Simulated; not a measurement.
The relaxed structure here is a generated cell of Hf: the first start was made by placing the elements on the sites of a structure type, and the end was not matched to a known phase here, so it may be hypothetical. Known forms of Hf include space group No. 194.

The end point of a relaxation of Hf. Space group P6/mmm (No. 191). Calculation: r2SCAN (plane waves to 500 eV, PAW, scalar-relativistic).

```xyz
2
Lattice="5.1378 0.0000 0.0000 -2.5689 4.4495 0.0000 0.0000 0.0000 2.7184" Properties=species:S:1:pos:R:3 pbc="T T T"
Hf     0.0000     2.9663     0.0000
Hf     2.5689     1.4832     0.0000
```

Volume per atom: 31.07 Å³
Band gap: no gap (metallic)
Density of states at the Fermi level: about 1.7 states/eV/atom (0.05 eV Fermi–Dirac broadening, 11×11×17 k-mesh)
Shortest distances: Hf–Hf 2.72 Å
k-mesh: 11×11×17

Band energies at high-symmetry points (eV from the Fermi level; labels of this space group; no spin-orbit coupling), from −5 eV up to 2.3 eV:

```json
[
 {"point": "Γ", "energies": "-1.54 -1.46 0.14 0.14 0.15 0.15"},
 {"point": "M", "energies": "-4.39 -3.12 -1.37 -0.82 -0.44 -0.39 1.84"},
 {"point": "K", "energies": "-3.73 -3.73 -1.69 -0.60 -0.60 0.15 2.10 2.10"},
 {"point": "A", "energies": "-1.76 -1.76 -1.39 1.16 1.16 1.21"},
 {"point": "L", "energies": "-2.19 -1.93 -0.30 0.15 0.55 1.29 2.07"},
 {"point": "H", "energies": "-2.52 -1.06 -1.06 0.48 0.66 0.66"}
]
```

No spin polarisation in the result.

The run could not lower the symmetry of its start; a shaken copy of this end point relaxes with r2SCAN to Fm-3m (No. 225), 1.79 eV/atom lower.
